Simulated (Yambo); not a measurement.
Material: a free-standing WSe2 bilayer (symmetry P-3m1, slab cell 29.4 Å high); a = b = 3.2837 Å, c = 29.4000 Å, α = β = 90.00°, γ = 120.00° (6 atoms in the cell). Two neighbouring layers were cut from Materials Project entry mp-1821 and relaxed with PBE+D3(BJ) in a cell 29.4 Å high, with the Coulomb interaction truncated along z.

With PBE (stringent potentials; pw.x of Quantum ESPRESSO, ONCV potentials, without SOC), the gap between the mesh's edge points (Γ → (0.167, 0.167)) is 1.279 eV.

### Question
Estimate the G0W0 gap between the same points from Yambo (6×6×1 Γ-centred k mesh, bands 39 to 226 and a 6 Ry block in the screening, 226 bands in G with the Bruneval-Gonze terminator, plasmon pole fitted at 27.2 eV, slab-truncated Coulomb interaction, stochastic integration of W near q = 0).

### Answer
The correction is 0.370 eV, giving 1.649 eV, 1.3 times the PBE value.  Convergence of the G0W0 settings was not tested. Without spin-orbit coupling, band edges of such heavy elements can be off by tenths of an eV.
